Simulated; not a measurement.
A starting guess for SrZn2Sb2:

```xyz
5
Lattice="4.5000 0.0000 0.0000 -2.2500 3.8971 0.0000 0.0000 0.0000 7.7160" Properties=species:S:1:pos:R:3 pbc="T T T"
Zn     0.0000     2.5981     4.8696
Zn     2.2500     1.2990     2.8464
Sr     0.0000     0.0000     0.0000
Sb     0.0000     2.5981     2.0741
Sb     2.2500     1.2990     5.6419
```

Task: What pressure and largest force component does DFT-r²SCAN with PAW potentials find here?

Result: 0.2 GPa and 0.14 eV/Å.

Task: Cell and atoms are relaxed under the start's symmetry. What changes?

Result: The volume grows by 0.7 % and the energy changes by -1 meV/atom; space group P-3m1. Structure at the end of this first relaxation, on a coarse k-mesh:
```xyz
5
Lattice="4.5194 0.0000 0.0000 -2.2597 3.9139 0.0000 0.0000 0.0000 7.7051" Properties=species:S:1:pos:R:3 pbc="T T T"
Zn     0.0000     2.6093     4.8821
Zn     2.2597     1.3046     2.8230
Sr     0.0000     0.0000     0.0000
Sb     0.0000     2.6093     2.0970
Sb     2.2597     1.3046     5.6081
```

The workflow started from an entry of the Crystallography Open Database (COD). Whether it is the stable phase at ambient conditions was not checked. Symmetry was held in the r²SCAN relaxation; its stability against distortions is not shown here. Spin–orbit coupling is left out wherever it is not named.

Potentials: the later of the program's two PAW sets.
